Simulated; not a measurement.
hypothetical YbSi₂ (fluorite)

```yaml
crystal:
  lattice:
    - [0.00000, 3.22867, 3.22867]
    - [3.22867, 0.00000, 3.22867]
    - [3.22867, 3.22867, 0.00000]
  atoms:
    - { symbol: Yb, position: [0.00000, 0.00000, 0.00000] }
    - { symbol: Si, position: [0.25000, 0.25000, 0.25000] }
    - { symbol: Si, position: [0.75000, 0.75000, 0.75000] }
```

The slice is a {100} plane (indices of the conventional cell) through the point (0.000, 0.000, 0.000) (fractional), spanned by u = [100] and v = [0 1 -1] in vectors of this cell: u (4.57 Å) and v (4.57 Å, at 90° to u). It covers one period; positions are fractions (u, v).

These are PBE (plane waves to 420 eV, PAW, scalar-relativistic) values and carry that method's errors. k mesh 13×13×13. Near the nuclei the fields are pseudised (PAW); where an atom keeps semicore shells as valence, they peak there. The PAW data are the program's earlier set. YbSi2 is run without spin polarisation. YbSi2 was placed on the fluorite prototype; in this space group it isn't among the measured cells at hand, so it is a hypothetical phase, unless it forms under other conditions. YbSi2 was relaxed with its symmetry unable to fall. The f-shell state is unchecked: a lower one may exist.

Three fields on this plane, each scaled to ten steps between its own extremes (0 low, 9 high; the total valence density on a logarithmic scale, the potential cut 8 eV below its top; x marks points blanked near nuclei; v = 0 in the bottom row):

Map A
```
|xxxxx02567776520xxxx|
|xxxx0035777775300xxx|
|xxxx0146788876410xxx|
|xx00146788888764100x|
|00014578899988754100|
|22346788999998876432|
|55567889999999887655|
|66778899999999988776|
|77788999999999998877|
|77788999999999998877|
|77788999999999998877|
|66778899999999988776|
|55567889999999887655|
|22346788999998876432|
|00014578899988754100|
|xx00146788888764100x|
|xxxx0146788876410xxx|
|xxxx0035777775300xxx|
|xxxxx02567776520xxxx|
|xxxxx02567776520xxxx|
```

Map B
```
|xxxxx21479997412xxxx|
|xxxx4113688863114xxx|
|xxxx2013566653102xxx|
|xx42001234443210024x|
|22100001222221000012|
|11111000111110001111|
|44332100000000012334|
|77653210000000123567|
|99864210000000124689|
|99864210000000124689|
|99864210000000124689|
|77653210000000123567|
|44332100000000012334|
|11111000111110001111|
|22100001222221000012|
|xx42001234443210024x|
|xxxx2013566653102xxx|
|xxxx4113688863114xxx|
|xxxxx21479997412xxxx|
|xxxxx21479997412xxxx|
```

Map C
```
|xxxxx86666666668xxxx|
|xxxx9766666666679xxx|
|xxxx8655555555568xxx|
|xx98654444444445689x|
|88765433333333345678|
|66654332222222334566|
|66654322111112234566|
|66654321100011234566|
|66654321000001234566|
|76654321000001234566|
|66654321000001234566|
|66654321100011234566|
|66654322111112234566|
|66654332222222334566|
|88765433333333345678|
|xx98654444444445689x|
|xxxx8655555555568xxx|
|xxxx9766666666679xxx|
|xxxxx86666666668xxxx|
|xxxxx86666766668xxxx|
```

Task: Assign the maps to these fields: electron localisation function (ELF); valence electron density; electrostatic potential energy of an electron, from the cell's mean.

Result: A is the electrostatic potential energy of an electron, from the cell's mean; B is the electron localisation function (ELF); C is the valence electron density.
